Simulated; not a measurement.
Consider the following.

TiPbO3:
Space group P4mm (No. 99); a = 3.839 Å, b = 3.839 Å, c = 4.782 Å, α = 90.00°, β = 90.00°, γ = 90.00°

| atom | site | symmetry | x | y | z |
|---|---|---|---|---|---|
| Pb | 1a | 4mm | 0.0000 | 0.0000 | 0.9574 |
| Ti | 1b | 4mm | 0.5000 | 0.5000 | 0.5163 |
| O | 1b | 4mm | 0.5000 | 0.5000 | 0.1524 |
| O | 2c | 2mm. | 0.0000 | 0.5000 | 0.6275 |

This is the PBE-relaxed structure.

All from DFT-PBE with PAW potentials, unless another level is named. Predict the gap with spin–orbit coupling.

1.95 eV.

What about the HSE06 gap on the PBE cell?

3.24 eV.

Give the weight of the valence-edge state by species (Voronoi cells).

O 74 %, Pb 25 %.

What about the weight of the conduction-edge state by species (Voronoi cells)?

Ti 86 %, O 14 %.

Its axis ratio c/a = 1.25 departs by over 6 % from that of the usual cell of this phase: another minimum, or an error of the functional. The cell was relaxed with PBE under the symmetry of its start; phonons on a q-mesh show no instability. No spin polarisation was allowed. Scalar-relativistic: spin–orbit coupling is off unless named, which matters more the heavier the elements.

Potentials: the later of the program's two PAW sets.
